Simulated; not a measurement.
## Structures of Ca₂GePd₃: which is lowest?

Plane-wave DFT with scalar-relativistic PAW potentials, cutoff 420 eV, Γ-centred meshes chosen by cell and gap, Gaussian smearing with energies taken to zero width. Every cell was relaxed (cell and atoms) in a run of its own, within the symmetry of its start. Functional: PBE.

Relaxed structures (starts from databases or built by putting these elements on another compound's sites):
A. P6_3/mmc, 12 atoms in the computed cell, a = 3.706 Å, c = 22.311 Å; sites (symmetry × multiplicity) Ca 3m. × 4, Ge -6m2 × 2, Pd -3m. × 2 + 3m. × 4; start: built
B. P6/mmm, 6 atoms in the computed cell, a = 5.656 Å, c = 4.763 Å; sites (symmetry × multiplicity) Ca -6m2 × 2, Ge 6/mmm × 1, Pd mmm × 3; start: built

Task: Rank them by energy. Could pressure change the order?

Result:
```csv
structure,group,E − E(lowest) (meV/atom),V (Å³/atom),gap on mesh (eV)
A,P6_3/mmc,0.0,22.11,0.00
B,P6/mmm,254,21.99,0.00
```

A is lowest, 254 meV/atom under B. The two lowest differ in volume by under 3 %, too little for a first-order estimate of what pressure does to that pair (other pairs aren't weighed here); with rigid cells even 3 % in favour of the higher one would need about 61 GPa. Other structures may lie lower than all of these, and vibrations aren't counted.

Run times: of two timed runs behind this (PBE cell relaxation; inputs of 6 to 12 atoms), the shorter took 2.2 min of wall time and the longer 5.3 min, on one thread of Arm Neoverse V1 or Intel Xeon Platinum 8488C (Sapphire Rapids). The hosts were shared, so the times are rough. The program was a development build.
